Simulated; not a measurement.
Input:

LaNbO4:
```yaml
crystal:
  lattice:
    - [-2.68497, 2.68497, 5.74922]
    - [2.68497, -2.68497, 5.74922]
    - [2.68497, 2.68497, -5.74922]
  atoms:
    - { symbol: La, position: [0.00000, 0.00000, 0.00000] }
    - { symbol: La, position: [0.75000, 0.25000, 0.50000] }
    - { symbol: Nb, position: [0.50000, 0.50000, 0.00000] }
    - { symbol: Nb, position: [0.25000, 0.75000, 0.50000] }
    - { symbol: O, position: [0.65604, 0.57702, 0.40723] }
    - { symbol: O, position: [0.32702, 0.41978, 0.42097] }
    - { symbol: O, position: [0.16978, 0.24881, 0.59277] }
    - { symbol: O, position: [0.99881, 0.90604, 0.57903] }
    - { symbol: O, position: [0.09396, 0.67298, 0.09277] }
    - { symbol: O, position: [0.42298, 0.83022, 0.07903] }
    - { symbol: O, position: [0.58022, 0.00119, 0.90723] }
    - { symbol: O, position: [0.75119, 0.34396, 0.92097] }
```

This is the PBEsol-relaxed structure. Tensor components refer to the Cartesian frame of this cell.

Problem. All from PBEsol in a plane-wave PAW code, unless another level is named. Give the bulk modulus (Birch–Murnaghan fit).

Solution. 115 GPa.

Problem. And the elastic constants (relaxed ions, GPa)?

Solution. C11 = 189, C12 = 126, C13 = 71.0, C33 = 161, C44 = 33.1, C66 = 22.3, C16 = 47.5.

Space group I4_1/a. The workflow started from a Materials Project entry (that database holds measured and hypothetical structures alike); the Crystallography Open Database files this formula in space group No. 88, but the cells were not matched. Whether it is the stable phase at ambient conditions was not checked. The PBEsol relaxation kept the symmetry of its start. At this level the phase is mechanically unstable. The run is not spin-polarised. Spin–orbit coupling is left out wherever it is not named.

Potentials: the later of the program's two PAW sets.
